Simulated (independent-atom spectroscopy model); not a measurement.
Angle-resolved photoemission from 2.4 nm CeO₂ on MgO

Calculated: angle-resolved photoelectron peak ratio of a uniform film on a substrate, with effective attenuation lengths from TPP-2M inelastic mean free paths (nominal band gaps) corrected for elastic scattering by the single-scattering albedo, Dirac-Hartree-Slater cross sections, magic-angle geometry in the dipole approximation. Angles are from the surface normal. Film CeO₂ (6.4 g/cm³) on MgO (3.58 g/cm³), photon energy 9251.7 eV, peaks Ce 2p3/2 (film) and Mg 1s (substrate).

Attenuation lengths: 4.41 nm for the film peak in the film, 9.02 nm for the substrate peak in the film and 12.8 nm in the substrate.

The ratio is R = R∞·[1 − exp(−d/(L_f cos θ))]/exp(−d/(L_s cos θ)), with L_f and L_s the first two lengths and R∞ = 3.304 the ratio of the bulk signals, which holds the third.

| emission angle (°) | film/substrate ratio |
| --- | --- |
| 0 | 1.81 |
| 10 | 1.84 |
| 20 | 1.93 |
| 30 | 2.10 |
| 40 | 2.38 |
| 45 | 2.59 |
| 50 | 2.86 |
| 55 | 3.22 |
